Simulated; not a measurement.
input.yaml:

```yaml
crystal:
  lattice:
    - [-1.7192545041, 2.6053215918, 4.1257172175]
    - [1.7192545041, -2.6053215918, 4.1257172175]
    - [1.7192545041, 2.6053215918, -4.1257172175]
  atoms:
    - { symbol: Ra, position: [0.0, 0.0, 0.0] }
    - { symbol: Fe, position: [0.6282460176, 0.6282460176, 0.0], spin: 2.89 }
    - { symbol: Fe, position: [0.3717539824, 0.3717539824, 0.0], spin: 2.89 }
basis:
  ecutwfc: 600
  ecutrho_ratio: 5
kpoints:
  mp_grid: { grid: [6, 6, 6] }
hamiltonian:
  xc: pbesol
scf:
  occupations: { method: gaussian, width: 0.05 }
output:
  forces: true
  stress: true
  eigenvalues: true
  populations: true
magnetization:
  spin_polarized: true
relax:
  f_tol: 0.04
  max_steps: 40
  cell: { stress_tol: 0.4, fix: [volume] }
```

The start was a prototype's sites filled with these elements, not a measured cell.

Question: Predict the main results.

Answer: Energy lowered by 3.6 meV/atom, pressure -0.8 GPa, gap on the mesh zero (metallic), site spin moments Fe 2.62 μB (PBEsol, scalar-relativistic).

The output:

```
Pseudopotentials: kind: paw
Pseudopotential: Ra, paw, valence charge 20, recommended cutoff 540 eV (normal), Ra.paw
Pseudopotential: Fe, paw, valence charge 16, recommended cutoff 420 eV (normal), Fe.paw
Crystal: 3 atoms, lattice volume = 73.920 Å³
Basis set: ecut = 600 eV, 2493 PW (Γ), exchange–correlation on 96×96×96 points (8 copies of the dense FFT grid, shifted against one another)
Bands: 35, of which v1, the nominal top of the filled ones, is band 26 counted from 1 (25 counted from 0)
Symmetry: 8 space group operations
Space group: Immm (ITA 71), of the structure as read, at distance tolerance 4.2e-5 Å
Magnetic group: BNS 71.533 (UNI 631), of the structure as read, at distance tolerance 4.2e-5 Å
k-points: 46 of 216
Initial density: superposition of atomic densities (chi_scale 0.1, normalization cell, long waves kept (reshape's long-wave potential 0.00 eV rms))
Starting moments: Σ|m| = 5.78 μB on 2 of 3 sites
Initial wavefunctions: pseudopotential atomic-orbital guess
Functional: x = pbesol(κ = 0.804, μ = 0.12346), c = pbesol(β = 0.046)
```

```
SCF iter   1: F=—  HF=-24080.394990 eV  |F-HF|=—  |Δ(HF+E_count)|=         —  Δρ=7.02e-2 (↑5.11e-2 ↓7.02e-2)  dr2=8.78e0  dr2_m=2.28e-1  M=5.745 μB ∫|m|=6.058 μB  β_m=0.30  ethr=3.10e-3  ⟨swp⟩=8.3  Hψ=15314  notcnv=0  defer=1
Mixer restart at iter 1: flushing history
SCF iter   2: F=—  HF=-24078.010965 eV  |F-HF|=—  |Δ(HF+E_count)|=    2.38e0  Δρ=3.21e-2 (↑9.80e-3 ↓3.21e-2)  dr2=1.02e0  dr2_m=2.19e-1  M=5.743 μB ∫|m|=6.141 μB  β_m=0.34  ethr=3.10e-3  ⟨swp⟩=3.0  Hψ=6752  notcnv=0  defer=213
SCF iter   3: F=—  HF=-24078.263579 eV  |F-HF|=—  |Δ(HF+E_count)|=   2.53e-1  Δρ=1.55e-2 (↑1.32e-2 ↓1.55e-2)  dr2=3.69e-1  dr2_m=8.32e-2  M=5.643 μB ∫|m|=6.141 μB  β_m=0.60  ethr=1.96e-3  ⟨swp⟩=2.0  Hψ=4161  notcnv=0  defer=212
SCF iter   4: F=—  HF=-24078.970654 eV  |F-HF|=—  |Δ(HF+E_count)|=   7.07e-1  Δρ=1.01e-2 (↑1.01e-2 ↓8.40e-3)  dr2=2.71e-1  dr2_m=3.88e-3  M=5.524 μB ∫|m|=6.081 μB  β_m=0.80  ethr=7.10e-4  ⟨swp⟩=2.6  Hψ=4920  notcnv=0  defer=209
SCF iter   5: F=—  HF=-24079.096825 eV  |F-HF|=—  |Δ(HF+E_count)|=         —  Δρ=2.81e-3 (↑2.81e-3 ↓1.77e-3)  dr2=8.34e-3  dr2_m=2.09e-3  M=5.407 μB ∫|m|=5.983 μB  β_m=0.80  ethr=5.22e-4  ⟨swp⟩=3.0  Hψ=5493  notcnv=0  defer=211
Mixer restart at iter 5: flushing history
SCF iter   6: F=—  HF=-24079.096677 eV  |F-HF|=—  |Δ(HF+E_count)|=   1.48e-4  Δρ=1.36e-3 (↑8.03e-4 ↓1.36e-3)  dr2=3.83e-3  dr2_m=4.77e-4  M=5.378 μB ∫|m|=5.973 μB  β_m=0.90  ethr=1.60e-5  ⟨swp⟩=2.0  Hψ=4807  notcnv=0  defer=207
SCF iter   7: F=—  HF=-24079.097698 eV  |F-HF|=—  |Δ(HF+E_count)|=   1.02e-3  Δρ=2.24e-3 (↑2.24e-3 ↓1.16e-3)  dr2=4.73e-3  dr2_m=2.20e-4  M=5.355 μB ∫|m|=5.966 μB  β_m=0.67  ethr=7.37e-6  ⟨swp⟩=2.0  Hψ=5588  notcnv=0  defer=207
SCF iter   8: F=—  HF=-24079.096445 eV  |F-HF|=—  |Δ(HF+E_count)|=   1.25e-3  Δρ=2.11e-4 (↑1.27e-4 ↓2.11e-4)  dr2=5.29e-5  dr2_m=7.51e-6  M=5.348 μB ∫|m|=5.965 μB  β_m=0.83  ethr=7.37e-6  ⟨swp⟩=2.0  Hψ=5505  notcnv=0  defer=207
...
SCF 1 converged in 13 iterations: F = -24079.096549 eV  dr2 = 1.62e-8
SCF 2 converged in 8 iterations: F = -24079.103249 eV  dr2 = 1.11e-7
SCF 3 converged in 9 iterations: F = -24079.106654 eV  dr2 = 2.90e-8
SCF 4 converged in 8 iterations: F = -24079.107466 eV  dr2 = 1.46e-7
...
SCF iter   4: F=—  HF=-24079.107466 eV  |F-HF|=—  |Δ(HF+E_count)|=   1.54e-8  Δρ=6.96e-7 (↑6.78e-7 ↓6.96e-7)  dr2=6.56e-11  dr2_m=2.76e-10  M=5.477 μB ∫|m|=6.065 μB  β_m=0.73  ethr=5.51e-11  ⟨swp⟩=2.1  Hψ=4462  notcnv=0
SCF iter   5: F=—  HF=-24079.107466 eV  |F-HF|=—  |Δ(HF+E_count)|=  5.97e-10  Δρ=4.37e-7 (↑2.54e-7 ↓4.37e-7)  dr2=1.64e-10  dr2_m=6.30e-11  M=5.477 μB ∫|m|=6.065 μB  β_m=0.78  ethr=1.00e-12  ⟨swp⟩=2.0  Hψ=4084  notcnv=0
SCF iter   6: F=-24079.107466 eV  HF=-24079.107466 eV  |F-HF|=3.35e-10  |Δ(HF+E_count)|=  2.55e-10  Δρ=6.96e-7 (↑1.65e-7 ↓6.96e-7)  dr2=4.11e-10  dr2_m=1.06e-10  M=5.477 μB ∫|m|=6.065 μB  ethr=1.00e-12  ⟨swp⟩=2.0  Hψ=9660  notcnv=0
SCF 5 converged in 6 iterations: F = -24079.107466 eV  dr2 = 4.11e-10
```

```
SCF converged after 6 iterations
Magnetization: 5.4769 μB (28.7385 up, 23.2615 down)
Absolute magnetization: 6.0654 μB (∫|ρ↑−ρ↓|, with the PAW one-centre terms)
Per-site moments (μB) at R_I (Å): [(-0.03214, 1.25511), (2.62094, 0.89511), (2.62094, 0.89511)]
Free energy (F): -24079.107466 eV
E sigma→0 (E₀):  -24079.104534 eV
Entropy (-TS):   -0.005863 eV (-1.954 meV/atom)
Fermi energy:    12.397306 eV
--- Per-component energies (eV) ---
  E_band       = -1132.310434
  E_kinetic    = 1024.078204
  E_local      = -8357.721036  (includes V_loc(G=0)·N_el)
  E_nonlocal   = 945.541549
  E_hartree    = 3392.700249
  E_xc         = -823.047685
  E_vxc        = -491.786179  (∫ρ·V_xc dr)
  E_paw        = -13941.787186  (= ΣΔE_a)
  E_vpaw       = -1037.821725  (= ΣTr[D̂ρ^β])
  E_aug_tail   = -0.000023  (compensation charges beyond the density's cutoff)
  E_ewald      = -6319.442291
  E_core_change = 0.576618  (= ΣΔE_core)
  E_smearing   = -0.005863  (= −TS)
--- Forces (eV/Å), atoms counted from 1 ---
  atom   1  Ra     0.00000000     0.00000000     0.00000000
  atom   2  Fe     0.00000000     0.00000000    -0.00157410
  atom   3  Fe     0.00000000     0.00000000     0.00157410
--- Stress (GPa, compression-positive) ---
       -0.846881       0.000000       0.000000
        0.000000      -0.935644       0.000000
        0.000000       0.000000      -0.699104
  P = ⅓ Tr σ = -0.8272 GPa (-8.272 kbar)
--- Band table (eV; the first three rows and the last of 92) ---
  k-point 0 ↑: bands = ["-75.7391", "-75.6682", "-50.9846", "-50.9667", "-50.9305", "-50.9111", "-50.9095", "-42.0681", "-42.0617", "-42.0197", "-42.0131", "-41.8517", "-41.4098", "-17.2301", "0.7310", "0.8441", "2.4417", "7.1172", "9.1686", "9.5716", "9.6329", "9.7014", "9.7377", "9.8336", "10.1859", "10.2665", "10.9777", "11.0555", "12.5422", "13.2914", "14.0735", "14.4963", "17.3686", "18.5193", "18.5836"]
  k-point 1 ↑: bands = ["-75.7390", "-75.6682", "-50.9825", "-50.9671", "-50.9309", "-50.9110", "-50.9093", "-42.0682", "-42.0634", "-42.0193", "-42.0145", "-41.8514", "-41.4099", "-17.1541", "0.8215", "0.9011", "1.4241", "7.8626", "9.1993", "9.4067", "9.5989", "9.6875", "9.8856", "9.8904", "9.9189", "10.4574", "10.9389", "11.0638", "13.1972", "13.2385", "15.2002", "15.3390", "15.7757", "16.2182", "18.7145"]
  k-point 2 ↑: bands = ["-75.7388", "-75.6681", "-50.9782", "-50.9680", "-50.9318", "-50.9110", "-50.9090", "-42.0686", "-42.0667", "-42.0188", "-42.0171", "-41.8509", "-41.4099", "-16.9967", "-0.0860", "1.0005", "1.1085", "8.5766", "9.1231", "9.3270", "9.5311", "9.8360", "9.9312", "10.0143", "10.4400", "10.4841", "10.9609", "11.1577", "12.9234", "13.1319", "14.4437", "15.0085", "16.9844", "17.9628", "18.3643"]
  k-point 45 ↓: bands = ["-72.6752", "-72.5983", "-50.9874", "-50.9703", "-50.9335", "-50.9134", "-50.9084", "-39.1230", "-38.9762", "-38.9167", "-38.9059", "-38.8493", "-38.6349", "-17.2386", "0.3663", "0.6921", "2.3766", "8.8701", "11.0267", "11.1697", "11.2154", "11.2717", "11.9214", "12.7344", "12.7910", "13.0240", "13.6627", "13.7387", "13.9718", "14.4713", "14.7925", "15.9548", "16.4991", "19.4022", "19.5077"]
--- Relaxed structure (4 steps of the walk, 4 accepted, 1 SCFs on fresh bases) ---
  F+E_penalty+E_count = -24079.10746565 eV   max|allowed force component| = 1.574e-3 eV/Å   (the final SCF, on the basis selected at the relaxed cell)
  cell:  # Å, volume = 73.9198 Å³
    - [-1.70115, 2.63181, 4.12767]
    - [1.70115, -2.63181, 4.12767]
    - [1.70115, 2.63181, -4.12767]
  atoms:
    - { symbol: Ra, position: [0.00000, 0.00000, 0.0] }
    - { symbol: Fe, position: [0.63143, 0.63143, 0.0] }
    - { symbol: Fe, position: [0.36857, 0.36857, 0.0] }
--- Löwdin populations: 3 sites ---
  site symbol       q [e]    m [muB]
     0     Ra     18.7435    -0.0101
     1     Fe     16.0800     2.9065
     2     Fe     16.0800     2.9065
```

These numbers lack spin–orbit coupling. Site moments are of spin, integrated over atomic spheres. No antiparallel order was tried. The k-mesh is coarse, so small energy differences aren't converged.

Cost: the PBEsol fixed-volume relaxation behind this (3 atoms in its input) took 47 s of wall time on 4 threads (processor not recorded). The program was a development build.
